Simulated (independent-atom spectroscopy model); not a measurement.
**X-ray reflectivity of Fe / PbS / TaN / Al₂O₃**

Model calculation of the specular X-ray reflectivity by Parratt recursion with Névot-Croce roughness and Henke factors; no beam divergence or background; θ is the grazing angle of incidence, not 2θ. Photon energy 8047.8 eV; layers from the top.

```csv
layer,density (g/cm³),thickness (nm),roughness of its top (nm)
Fe,7.33,20,0.93
PbS,7.58,20.7,0.62
TaN,14.16,3.82,0.32
Al₂O₃,3.95,substrate,0.36
```

| θ (°) | log₁₀ R |
| --- | --- |
| 0.07 | -0.02 |
| 0.09 | -0.03 |
| 0.11 | -0.04 |
| 0.13 | -0.04 |
| 0.15 | -0.05 |
| 0.17 | -0.06 |
| 0.19 | -0.07 |
| 0.21 | -0.08 |
| 0.23 | -0.09 |
| 0.25 | -0.11 |
| 0.27 | -0.12 |
| 0.29 | -0.15 |
| 0.31 | -0.18 |
| 0.33 | -0.22 |
| 0.35 | -0.30 |
| 0.37 | -0.44 |
| 0.39 | -0.61 |
| 0.41 | -0.98 |
| 0.43 | -0.94 |
| 0.45 | -1.21 |
| 0.47 | -1.69 |
| 0.49 | -1.15 |
| 0.51 | -1.24 |
| 0.53 | -2.19 |
| 0.55 | -1.85 |
| 0.57 | -1.40 |
| 0.59 | -1.62 |
| 0.61 | -3.02 |
| 0.63 | -1.99 |
| 0.65 | -1.58 |
| 0.67 | -1.71 |
| 0.69 | -2.46 |
| 0.71 | -2.64 |
| 0.73 | -1.93 |
| 0.75 | -1.89 |
| 0.77 | -2.29 |
| 0.79 | -3.05 |
| 0.81 | -2.33 |
| 0.83 | -2.09 |
| 0.85 | -2.24 |
| 0.87 | -2.87 |
| 0.89 | -3.18 |
| 0.91 | -2.54 |
| 0.93 | -2.43 |
| 0.95 | -2.71 |
| 0.97 | -3.43 |
| 0.99 | -3.18 |
| 1.01 | -2.79 |
| 1.03 | -2.82 |
| 1.05 | -3.26 |
| 1.07 | -4.52 |
| 1.09 | -3.54 |
| 1.11 | -3.22 |
| 1.13 | -3.35 |
| 1.15 | -3.97 |
| 1.17 | -5.15 |
| 1.19 | -3.94 |
| 1.21 | -3.82 |
| 1.23 | -4.22 |
| 1.25 | -4.90 |

The reflectivity stays below one half from 0.37° on. Away from its ends the grid shows 10 minima deeper than 0.02 in log₁₀ R, and log₁₀ R is -4.9 at 1.25°.
